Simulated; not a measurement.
Input:

Input:
```yaml
crystal:
  lattice:
    - [-2.0841137721, 2.0841137721, 2.0841137721]
    - [2.0841137721, -2.0841137721, 2.0841137721]
    - [2.0841137721, 2.0841137721, -2.0841137721]
  atoms:
    - { symbol: Na, position: [0.0, 0.0, 0.0] }
kpoints:
  mp_grid: { grid: [14, 14, 14] }
basis: { xc_grid: 2 }
hamiltonian:
  xc: pbesol
  pseudopotentials: { paw: { folder: ./paw }, kind: paw }
scf:
  occupations: { method: gaussian, width: 0.1 }
relax:
  f_tol: 0.002
  max_steps: 60
  cell: { stress_tol: 0.004 }
output: { eigenvalues: true }
```

Output (shortened):

```
Pseudopotential: Na, paw, valence charge 9
Functional definition: PBEsol
Crystal: 1 atoms, lattice volume = 36.210 Å³
Basis set: ecut = 420 eV, 683 PW (Γ), exchange–correlation on 50×50×50 points (8 copies of the dense FFT grid, shifted against one another)
Bands: 9, of which v1, the nominal top of the filled ones, is band 5 counted from 1 (4 counted from 0)
Symmetry: 48 space group operations
Space group: Im-3m (ITA 229), of the structure as read, at distance tolerance 3.3e-5 Å
k-points: 104 of 2744
SCF iter   1: F=—  HF=-1475.875864 eV  |F-HF|=—  |Δ(HF+E_count)|=         —  Δρ=5.97e-3  dr2=1.63e-2  ethr=3.10e-3  ⟨swp⟩=5.7  Hψ=6047  notcnv=0
preconditioner: auto → Kerker (q_TF=auto, 2.163 Å⁻¹)
SCF iter   2: F=—  HF=-1475.872136 eV  |F-HF|=—  |Δ(HF+E_count)|=   3.73e-3  Δρ=3.14e-3  dr2=6.82e-3  ethr=1.81e-4  ⟨swp⟩=1.9  Hψ=1913  notcnv=0  defer=8
SCF iter   3: F=—  HF=-1475.870730 eV  |F-HF|=—  |Δ(HF+E_count)|=   1.41e-3  Δρ=1.12e-3  dr2=8.85e-4  ethr=7.58e-5  ⟨swp⟩=1.0  Hψ=896  notcnv=0  defer=11
SCF iter   4: F=—  HF=-1475.870598 eV  |F-HF|=—  |Δ(HF+E_count)|=   1.31e-4  Δρ=1.12e-4  dr2=3.43e-6  ethr=9.83e-6  ⟨swp⟩=2.0  Hψ=1206  notcnv=0  defer=11
SCF iter   5: F=—  HF=-1475.870597 eV  |F-HF|=—  |Δ(HF+E_count)|=   9.81e-7  Δρ=1.64e-5  dr2=8.99e-8  ethr=1.11e-9  ⟨swp⟩=6.3  Hψ=5539  notcnv=0
SCF iter   6: F=-1475.870597 eV  HF=-1475.870597 eV  |F-HF|=2.98e-9  |Δ(HF+E_count)|=   1.11e-7  Δρ=4.07e-6  dr2=3.43e-9  ethr=9.99e-10  ⟨swp⟩=2.3  Hψ=3115  notcnv=0
SCF 1 converged in 6 iterations: F = -1475.870597 eV  dr2 = 3.43e-9
relax step   1: F+E_penalty+E_count = -1475.87059745 eV  Δ(F+E_penalty+E_count) = +0.000e0 eV  max|allowed force component| = 0.000e0 eV/Å  Δτ_max = 0.0000 Å  P = +0.018 GPa  Ω = 36.210 Å³  (6 SCF iters, dr2 threshold 1.00e-7 eV, accepted)
Crystal: 1 atoms, lattice volume = 36.225 Å³
iter 1 solved again at ethr=1.00e-10 eV; its pass at ethr=3.10e-3 eV (dr2=9.04e-9 eV) is discarded
SCF iter   1: F=—  HF=-1475.870600 eV  |F-HF|=—  |Δ(HF+E_count)|=         —  Δρ=3.92e-6  dr2=5.07e-9  ethr=1.00e-10  ⟨swp⟩=3.4  Hψ=9278  notcnv=0
preconditioner: auto → Kerker (q_TF=auto, 2.163 Å⁻¹)
SCF iter   2: F=—  HF=-1475.870599 eV  |F-HF|=—  |Δ(HF+E_count)|=   1.48e-6  Δρ=2.55e-6  dr2=2.40e-9  ethr=5.63e-11  ⟨swp⟩=1.0  Hψ=936  notcnv=0
SCF iter   3: F=-1475.870599 eV  HF=-1475.870599 eV  |F-HF|=3.87e-12  |Δ(HF+E_count)|=   1.29e-9  Δρ=2.77e-7  dr2=2.14e-11  ethr=8.75e-12  ⟨swp⟩=3.0  Hψ=3179  notcnv=0
SCF 2 converged in 3 iterations: F = -1475.870599 eV  dr2 = 2.14e-11
relax step   2: F+E_penalty+E_count = -1475.87059885 eV  Δ(F+E_penalty+E_count) = -1.402e-6 eV  max|allowed force component| = 0.000e0 eV/Å  Δτ_max = 0.0000 Å  P = +0.014 GPa  Ω = 36.225 Å³  energy of the carried Pulay correction = -1.308e-7 eV  (3 SCF iters, …
Crystal: 1 atoms, lattice volume = 36.291 Å³
iter 1 solved again at ethr=2.18e-9 eV; its pass at ethr=3.10e-3 eV (dr2=1.96e-7 eV) is discarded
SCF iter   1: F=—  HF=-1475.870603 eV  |F-HF|=—  |Δ(HF+E_count)|=         —  Δρ=9.42e-6  dr2=4.68e-8  ethr=2.18e-9  ⟨swp⟩=3.3  Hψ=9271  notcnv=0
preconditioner: auto → Kerker (q_TF=auto, 2.163 Å⁻¹)
SCF iter   2: F=—  HF=-1475.870601 eV  |F-HF|=—  |Δ(HF+E_count)|=   1.47e-6  Δρ=5.49e-6  dr2=1.93e-8  ethr=5.21e-10  ⟨swp⟩=2.0  Hψ=1243  notcnv=0
SCF iter   3: F=—  HF=-1475.870601 eV  |F-HF|=—  |Δ(HF+E_count)|=   7.81e-9  Δρ=1.82e-6  dr2=2.39e-9  ethr=2.14e-10  ⟨swp⟩=1.0  Hψ=940  notcnv=0
SCF iter   4: F=-1475.870601 eV  HF=-1475.870601 eV  |F-HF|=2.71e-11  |Δ(HF+E_count)|=  6.21e-10  Δρ=4.16e-7  dr2=4.36e-11  ethr=5.77e-12  ⟨swp⟩=2.6  Hψ=3211  notcnv=0
SCF 3 converged in 4 iterations: F = -1475.870601 eV  dr2 = 4.36e-11
relax step   3: F+E_penalty+E_count = -1475.87060125 eV  Δ(F+E_penalty+E_count) = -2.407e-6 eV  max|allowed force component| = 0.000e0 eV/Å  Δτ_max = 0.0000 Å  P = +0.000 GPa  Ω = 36.291 Å³  energy of the carried Pulay correction = -6.948e-7 eV  (4 SCF iters, …
Crystal: 1 atoms, lattice volume = 36.291 Å³
iter 1 solved again at ethr=5.16e-8 eV; its pass at ethr=3.10e-3 eV (dr2=4.64e-6 eV) is discarded
SCF iter   1: F=—  HF=-1475.870604 eV  |F-HF|=—  |Δ(HF+E_count)|=         —  Δρ=7.11e-7  dr2=6.68e-11  ethr=5.16e-8  ⟨swp⟩=3.8  Hψ=9243  notcnv=0
preconditioner: auto → Kerker (q_TF=auto, 2.163 Å⁻¹)
SCF iter   2: F=—  HF=-1475.870602 eV  |F-HF|=—  |Δ(HF+E_count)|=   1.70e-6  Δρ=3.29e-7  dr2=2.22e-11  ethr=7.42e-13 (applied; sched 1.00e-12)  ⟨swp⟩=2.4  Hψ=1456  notcnv=0
SCF iter   3: F=—  HF=-1475.870602 eV  |F-HF|=—  |Δ(HF+E_count)|=  1.50e-11  Δρ=8.96e-8  dr2=3.89e-12  ethr=2.47e-13 (applied; sched 1.00e-12)  ⟨swp⟩=1.8  Hψ=1241  notcnv=0
SCF iter   4: F=—  HF=-1475.870602 eV  |F-HF|=—  |Δ(HF+E_count)|=  1.36e-12  Δρ=1.89e-8  dr2=1.87e-13  ethr=4.32e-14 (applied; sched 1.00e-12)  ⟨swp⟩=1.0  Hψ=937  notcnv=0
SCF iter   5: F=-1475.870602 eV  HF=-1475.870602 eV  |F-HF|=0.00e0  |Δ(HF+E_count)|=    0.00e0  Δρ=4.55e-9  dr2=5.77e-15  ethr=1.00e-12  ⟨swp⟩=3.7  Hψ=2617  notcnv=0
SCF 4 converged in 5 iterations: F = -1475.870602 eV  dr2 = 5.77e-15
relax step   4: F+E_penalty+E_count = -1475.87060200 eV  Δ(F+E_penalty+E_count) = -7.460e-7 eV  max|allowed force component| = 0.000e0 eV/Å  Δτ_max = 0.0000 Å  P = +0.000 GPa  Ω = 36.291 Å³  stress off target by 2.67e-5 GPa  SCF on the basis re-selected at …
basis re-selected at this cell: Δ(F+E_penalty+E_count) = -7.460e-7 eV, ΔP =  0.000 GPa vs the last step
SCF converged after 5 iterations
Stability not checked: this state was not tested for a lower state beside it, because too few of the mixer's solves of this state at the end of the SCF gave a …
Free energy (F): -1475.870602 eV
Harris-Foulkes:  -1475.870602 eV  (|F-HF|=0.00e0)
Internal energy: -1475.867584 eV  (E = F + TS)
E sigma→0 (E₀):  -1475.869093 eV
Entropy (-TS):   -0.003018 eV (-3.018 meV/atom)
Fermi energy:    1.716199 eV
--- Per-component energies (eV) ---
  E_band       = -239.773720
  E_kinetic    = 112.972463
  E_local      = -1591.621072  (includes V_loc(G=0)·N_el)
  E_nonlocal   = 278.651206
  E_hartree    = 552.205240
  E_xc         = -35.675537
  E_vxc        = -46.125366  (∫ρ·V_xc dr)
  E_paw        = -283.661608  (= ΣΔE_a)
  E_vpaw       = -98.061439  (= ΣTr[D̂ρ^β])
  E_aug_tail   = 0.000014  (compensation charges beyond the density's cutoff)
  E_ewald      = -508.792983
  E_core_change = 0.054694  (= ΣΔE_core)
  E_smearing   = -0.003018  (= −TS)
  E_closure    =  0.000000  (closes the sum)
  Σ components = -1475.870602   (vs F -1475.870602, Δ=0.00e0)
  [band-id]    e_kinetic+e_local+e_nonlocal+2·e_hartree+e_vxc+e_vpaw+e_augmentation_tail = -239.773716   (vs E_band -239.773720, Δ=3.34e-6)
--- Forces (eV/Å), atoms counted from 1 ---
  atom   1  Na     0.00000000     0.00000000     0.00000000
  max |Σ_I F_I| component: 0.0 eV/Å
--- Stress (GPa, compression-positive) ---
        0.000027       0.000000       0.000000
        0.000000       0.000027       0.000000
        0.000000       0.000000       0.000027
  P = ⅓ Tr σ = 0.0000 GPa (0.000 kbar)
--- Band table (eV; the first three rows and the last of 104) ---
  k-point 0: bands = ["-50.9656", "-23.0315", "-23.0315", "-23.0315", "-1.5746", "13.5905", "13.5905", "13.5905", "14.6153"]
  k-point 1: bands = ["-50.9655", "-23.0334", "-23.0321", "-23.0315", "-1.4835", "12.3986", "13.0062", "13.2537", "13.8883"]
  k-point 2: bands = ["-50.9651", "-23.0389", "-23.0340", "-23.0315", "-1.2114", "10.5104", "12.1461", "12.6524", "13.0537"]
  k-point 103: bands = ["-50.9615", "-23.0596", "-23.0596", "-23.0596", "6.2874", "6.2874", "6.7012", "6.7012", "6.7012"]
--- Relaxed structure (3 steps of the walk, 3 accepted, 1 SCFs on fresh bases) ---
  F+E_penalty+E_count = -1475.87060200 eV   max|allowed force component| = 0.000e0 eV/Å   (the final SCF, on the basis selected at the relaxed cell)
  cell:  # Å, volume = 36.2908 Å³
    - [-2.0856701708302077, 2.0856701708302077, 2.0856701708302077]
    - [2.0856701708302077, -2.0856701708302077, 2.0856701708302077]
    - [2.0856701708302077, 2.0856701708302077, -2.0856701708302077]
  atoms:
    - { symbol: Na, position: [0.0, 0.0, 0.0] }
```

Cost: around 14 core-seconds (rough) on shared cores.

The PBEsol relaxation kept the symmetry of its start.

Potentials: the earlier of the program's two PAW sets. The files were generated under PBE; for other functionals the program regenerates the frozen cores, and for LDA and PBEsol the local potential too.

The program is a plane-wave DFT code.
